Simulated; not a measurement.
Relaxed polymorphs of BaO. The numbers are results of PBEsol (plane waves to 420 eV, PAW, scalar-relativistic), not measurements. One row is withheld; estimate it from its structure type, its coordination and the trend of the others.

```tsv
structure	coordination	E − E(first row) (eV/atom)	V (Å³/atom)	gap (eV, no SOC)
Fm-3m, cF8, rock salt type	O 6 (octahedral), Ba 6 (octahedral)	0.000	20.68	1.84
F-43m, cF8, zinc blende type	O 4 (tetrahedral), Ba 4 (tetrahedral)	___	___	___
P6₃/mmc, hP4, NiAs type	Ba 6 (octahedral), O 6 (trigonal prismatic)	0.113	20.47	2.21
P6₃/mmc, hP4, h-BN-like (flat BaO layers, Ba above O)	Ba 5 (trigonal bipyramidal), O 5 (trigonal bipyramidal)	0.028	24.12	2.16
Pm-3m, cP2, CsCl type	Ba 8 (cubic), O 8 (cubic)	0.260	17.57	1.75
```

### Question
Some entries are withheld; supply them.

### Answer

- F-43m, cF8, zinc blende type, E − E(first row) (eV/atom): 0.066
- F-43m, cF8, zinc blende type, V (Å³/atom): 25.17
- F-43m, cF8, zinc blende type, gap (eV, no SOC): 2.27

The withheld cell: F-43m (No. 216), cF8, zinc blende type; a = 5.8614 Å, b = 5.8614 Å, c = 5.8614 Å, α = 90.00°, β = 90.00°, γ = 90.00°; O 4c (0.250, 0.250, 0.250); Ba 4a (0.000, 0.000, 0.000). Coordination numbers (neighbours up to the widest gap in distance over summed covalent radii, below 1.35; n+m marks a second, longer set; metal–metal contacts left out).

Each run could gain symmetry but not lose that of its start, so entries can be saddle points. From databases, or of a type measured for this composition: Fm-3m, cF8, rock salt type; the others are generated cells (placed on structure types, drawn at random, substituted or restacked) that were not matched to a known phase here. Energies are at zero temperature and pressure, without zero-point motion. Each cell has its own k-point mesh; energy differences are given only to the digits this allows. No spin polarisation in the result.
